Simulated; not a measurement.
A starting guess for NbIr:

```yaml
crystal:
  lattice:
    - [2.85035, 0.00000, 0.00000]
    - [0.00000, 2.85035, 0.00000]
    - [0.00000, 0.00000, 3.86100]
  atoms:
    - { symbol: Ir, position: [0.00000, 0.00000, 0.00000] }
    - { symbol: Nb, position: [0.50000, 0.50000, 0.50000] }
```

Problem. What pressure does the unnamed program at the PBEsol level (PAW) find here?

Solution. -2.1 GPa.

Problem. Cell and atoms are relaxed under the start's symmetry. What changes?

Solution. The volume shrinks by 0.8 % and the energy changes by -1 meV/atom; space group P4/mmm. Structure at the end of this first relaxation, on a coarse k-mesh:
```yaml
crystal:
  lattice:
    - [2.83880, 0.00000, 0.00000]
    - [0.00000, 2.83880, 0.00000]
    - [0.00000, 0.00000, 3.86163]
  atoms:
    - { symbol: Ir, position: [0.00000, 0.00000, 0.00000] }
    - { symbol: Nb, position: [0.50000, 0.50000, 0.50000] }
```

The workflow started from an entry of the Crystallography Open Database (COD). Whether it is the stable phase at ambient conditions was not checked. Symmetry was held in the PBEsol relaxation; its stability against distortions is not shown here. The run is not spin-polarised. Scalar-relativistic: spin–orbit coupling is off unless named, which matters more the heavier the elements.

Potentials: the later of the program's two PAW sets.
